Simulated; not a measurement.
Co3C: computed property card

Co3C:
```xyz
4
Lattice="0.0000 2.6267 2.6267 2.6267 0.0000 2.6267 2.6267 2.6267 0.0000" Properties=species:S:1:pos:R:3 pbc="T T T"
C      0.0000     0.0000     0.0000
Co     2.6267     2.6267     2.6267
Co     1.3133     1.3133     1.3133
Co     3.9400     3.9400     3.9400
```
The run is spin-polarised; directions of the spins, atom by atom: 0 ↑ ↑ ↑.

Space group Fm-3m (No. 225); conventional cell a = b = c = 5.2534 Å, α = β = γ = 90.00°.

Method: plane-wave PAW PBEsol. The cell and atoms are relaxed at this level. Other levels are named where they apply.

### Cell and energy

```json
{
 "volume_per_atom": "9.06 Å³",
 "density": "8.65 g/cm³",
 "Formation energy from the elements (no fitted shifts)": "887 meV/atom"
}
```

### Electronic structure

```json
{
 "electronic_character": "metallic (no gap)",
 "Density of states at the Fermi level": "0.96 states/eV per atom (mean over ±0.08 eV)"
}
```

### Magnetism

```json
{
  "magnetic_order": "ferromagnetic",
  "net_moment": "1.05 μB per atom"
}
```

### Mechanics

```json
{
 "Bulk modulus (Birch–Murnaghan fit)": "241 GPa",
 "Pressure derivative B′": "5.0"
}
```

A made-up cell: these elements were put on the sites of a structure type; neither database checked (COD, Materials Project) lists it. Its standing as an ambient phase is unchecked. The cell was relaxed with PBEsol under the symmetry of its start; whether a distortion lowers the energy is not shown. Spin order of the final state: ferromagnetic, chosen from 3 collinear starts compared on coarse meshes (ties went to the first, and starts can fall back to one state), not a proven ground state. The references are the lowest solids computed at this level, not always the standard phases.

Potentials: the earlier of the program's two PAW sets. The files were generated under PBE; for other functionals the program regenerates the frozen cores, and for LDA and PBEsol the local potential too.
